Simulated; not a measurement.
Data:

Si$_{3}$N$_{4}$:
```yaml
crystal:
  lattice:
    - [0.00000, 3.86507, 3.86507]
    - [3.86507, 0.00000, 3.86507]
    - [3.86507, 3.86507, 0.00000]
  atoms:
    - { symbol: Si, position: [0.62500, 0.62500, 0.62500] }
    - { symbol: Si, position: [0.12500, 0.62500, 0.62500] }
    - { symbol: Si, position: [0.62500, 0.12500, 0.62500] }
    - { symbol: Si, position: [0.62500, 0.62500, 0.12500] }
    - { symbol: Si, position: [0.25000, 0.25000, 0.25000] }
    - { symbol: Si, position: [0.00000, 0.00000, 0.00000] }
    - { symbol: N, position: [0.86757, 0.86757, 0.86757] }
    - { symbol: N, position: [0.39729, 0.86757, 0.86757] }
    - { symbol: N, position: [0.86757, 0.39729, 0.86757] }
    - { symbol: N, position: [0.86757, 0.86757, 0.39729] }
    - { symbol: N, position: [0.38243, 0.38243, 0.38243] }
    - { symbol: N, position: [0.85271, 0.38243, 0.38243] }
    - { symbol: N, position: [0.38243, 0.85271, 0.38243] }
    - { symbol: N, position: [0.38243, 0.38243, 0.85271] }
```

This is the r²SCAN-relaxed structure.

Problem. All from plane-wave PAW r²SCAN, unless another level is named. Predict the Bader charges.

Solution. Si +3.15 to +3.21, N -2.39 e.

Problem. Next, the Born charges (a third of the trace)?

Solution. Si +3.58 to +3.68, N -2.73 e.

Problem. And the static dielectric constant ε0 (ions relaxed, cell fixed)?

Solution. 12.0.

Problem. Next, the electronic dielectric constant ε∞ (DFPT)?

Solution. 4.90.

Space group Fd-3m. The r²SCAN relaxation kept the symmetry of its start; phonons on a q-mesh show no instability.

Potentials: the later of the program's two PAW sets.
